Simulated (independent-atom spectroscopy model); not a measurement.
Model calculation of the angle-resolved photoelectron peak ratio of a uniform film on a substrate, with effective attenuation lengths from TPP-2M inelastic mean free paths (nominal band gaps) corrected for elastic scattering by the single-scattering albedo, Dirac-Hartree-Slater cross sections, magic-angle geometry in the dipole approximation. Angles are from the surface normal. Film Cr (6.73 g/cm³) on Al₂O₃ (3.95 g/cm³), photon energy 1253.6 eV, peaks Cr 2p3/2 (film) and O 1s (substrate).

Attenuation lengths: 1.02 nm for the film peak in the film, 1.07 nm for the substrate peak in the film and 1.62 nm in the substrate.

Q: The model is R = R∞·[1 − exp(−d/(L_f cos θ))]/exp(−d/(L_s cos θ)), with L_f and L_s the lengths of the film and substrate peaks in the film, and R∞ = 1.855 the ratio of the two bulk signals. How thick is the film?

```
emission angle (°)  film/substrate ratio
                 0                 0.902
                10                 0.919
                20                 0.972
                30                  1.07
                40                  1.25
                45                  1.38
                50                  1.57
                55                  1.82
```

A: d = 0.41 nm. At normal emission 1 − exp(−d/L_f) = 0.332 and exp(−d/L_s) = 0.682, which gives R ≈ 0.902.
